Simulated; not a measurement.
Cr$_{2}$OSeTe:
```
Cr2OSeTe
1.0
    3.92647     0.00000     0.00000
    0.00000     3.92647     0.00000
    0.00000     0.00000    33.00000
O Cr Te Se
1 2 1 1
Direct
  0.00000   0.00000   0.49120
  0.50000   0.00000   0.49592
  0.00000   0.50000   0.49592
  0.50000   0.50000   0.55419
  0.50000   0.50000   0.44581
```
The run is spin-polarised; directions of the spins, atom by atom: 0 ↑ ↓ 0 0.
Free-standing layer in the xy plane with vacuum along z and no interaction between images.

Relaxed with PBE.

Q: All from DFT-PBE with PAW potentials, unless another level is named. Give the electronic character.

A: metallic.

Q: What about the work function?

A: The two sides of the layer differ: 4.39 eV to the vacuum level that is lower in energy, 4.99 eV to the one that is higher.

Space group P4mm (V2Se2O-type). The layer was typed in or built on a layer type; whether it exists free-standing was not checked. The cell was relaxed with PBE under the symmetry of its start, as lowered by the spin order; its stability against distortions is not shown here. The final state is antiferromagnetic, chosen from 3 collinear starts compared on coarse meshes (ties went to the first, and starts can fall back to one state), not a proven ground state. No Hubbard U is applied. The compound may be a true metal, but semilocal functionals without U, or a wrong spin order, can also close a gap. Scalar-relativistic: spin–orbit coupling is off unless named, which matters more the heavier the elements.

Potentials: the later of the program's two PAW sets.
